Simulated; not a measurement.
Values for one crystal, relaxed and computed with PBE in a plane-wave PAW code; other levels are named.

| Property | Value |
|---|---|
| Volume per atom | 17.88 Å³ |
| Band gap | 2.76 eV (direct) |
| Formation energy from the elements (no fitted shifts) | -1443 meV/atom |
| Conduction-band minimum | at Γ |
| Valence-band maximum | at Γ |
| Pressure derivative B′ | 4.1 |
| Bulk modulus (Birch–Murnaghan fit) | 73.9 GPa |

### Question
Which of these materials gives this?
A. MgS, rock salt
B. AlN, rock salt
C. SnTe, rock salt
D. BaS, rock salt

### Answer
A, MgS, rock salt

Space group Fm-3m (rock salt). The cell was relaxed with PBE under the symmetry of its start. Point labels and valley counts follow the cell and symmetry of the run, lower than the named group. The references are the lowest solids computed at this level, not always the standard phases.

Potentials: the later of the program's two PAW sets.
